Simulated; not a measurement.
Input:

Li₂O (anti-fluorite, Fm-3m), a = b = c = 4.572 Å, α = β = γ = 90.00°; the cell used has 3 atoms.

This is the r²SCAN-relaxed structure.

Problem. All from plane-wave PAW r²SCAN, unless another level is named. Estimate the Bader charges.

Solution. O -1.73, Li +0.87 e.

The r²SCAN relaxation started from a rhombohedral cell and ended cubic. The volume moved by -21 % from the start of the relaxation. The volume fell by over 15 % from the filed cell, which may lack light atoms or belong to other conditions.

Potentials: the later of the program's two PAW sets.
